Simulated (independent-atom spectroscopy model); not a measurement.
## KAsH₂O₄: calculated X-ray and electron spectroscopy data

Density 2.68 g/cm³ (from a DFT-relaxed cell); formula mass 180 g/mol; mass fractions K 21.7 %, As 41.6 %, H 1.1 %, O 35.5 %.

**Photoelectron survey.** Simulated survey. Each area is atoms × Dirac-Hartree-Slater cross section × dipole angular factor (unpolarised light) × TPP-2M mean free path, with flat transmission and tabulated elemental binding energies, so there are no chemical shifts. The TPP-2M gap parameter is set to 0, which shortens the paths if the solid is an insulator. Listed are full shells bound by more than 14 eV, with kinetic energy above 150 eV and area above 1 % of the strongest (a doublet is listed only if both partners pass the cuts on binding and kinetic energy, and then whole if its stronger partner passes 1 %); Auger lines and the 2s levels of N, O and F are left out, and shallow levels are bands in real solids.

Conditions: photon energy 1486.7 eV, 54.7° between source and analyser.

```
binding energy (eV)  assignment  relative intensity
               18.3        K 3p                 4.3
               34.8        K 3s                 3.4
               41.7       As 3d                21.4
              141.2    As 3p3/2                30.1
              146.2    As 3p1/2                15.6
              204.7       As 3s                14.4
              294.6     K 2p3/2                26.6
              297.3     K 2p1/2                13.6
              378.6        K 2s                22.3
              532.0        O 1s               100.0
```

**X-ray fluorescence.** Simulated primary fluorescence of a thick homogeneous sample (Sherman equation, xraylib cascade cross sections); no secondary enhancement or detector response. Only a fixed set of main lines is modelled (Kα, Kβ; from Sc Lℓ, Lη, Lα, Lβ1-4,6,15, Lγ1-3; from Gd Mα and Mβ, which are rough), and Siegbahn partners within 80 eV are merged at their weighted mean. Lines under 1 keV or 0.3 % are left out.

Conditions: 20.216 keV photons, incidence 60°, take-off 40° from the surface.

```tsv
energy (keV)	assignment	relative intensity	depth (μm)
3.313	K Kα1,2	0.34	5.4
10.532	As Kα1,2	100.0	51
11.724	As Kβ1,3	17.7	61
11.864	As Kβ2	0.67	63
```

The depth is the 1/e sampling depth of each line in this geometry.
